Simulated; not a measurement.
In DFT-PBEsol with PAW potentials, KNbO$_{3}$ in the tetragonal phase (P4mm; Nb on 1b, K on 1a, O on 1b, O on 2c) relaxes to a = 3.969 Å, c = 4.067 Å. K has 12 nearest neighbours from 2.77 Å (cuboctahedral). Against the elements it lies at -247 kJ/mol of atoms, with no fitted shifts.

It is gapped at this level: 1.57 eV (indirect). The valence maximum lies at A and the conduction minimum at Γ. The screened hybrid HSE06 puts the gap at 2.91 eV. Gap from PBEsol with spin–orbit coupling: 1.56 eV. The electron mass is 0.27, 0.27, 8.8 mₑ (principal values). The hole mass is 1.00, 1.00, 28 mₑ (principal values).

Perturbation theory gives ε∞ = 6.12 (xx = yy), 5.05 (zz). Born charges are Nb +8.45, K +1.16, O -3.39 to -2.83 e.

This is a known high-temperature phase of the composition, computed here at zero pressure and temperature. Symmetry was held in the PBEsol relaxation; its stability against distortions is not shown here. The run is not spin-polarised. The references are the lowest solids computed at this level, not always the standard phases (solids in place of the gases). Scalar-relativistic: spin–orbit coupling is off unless named, which matters more the heavier the elements.

Potentials: the later of the program's two PAW sets.
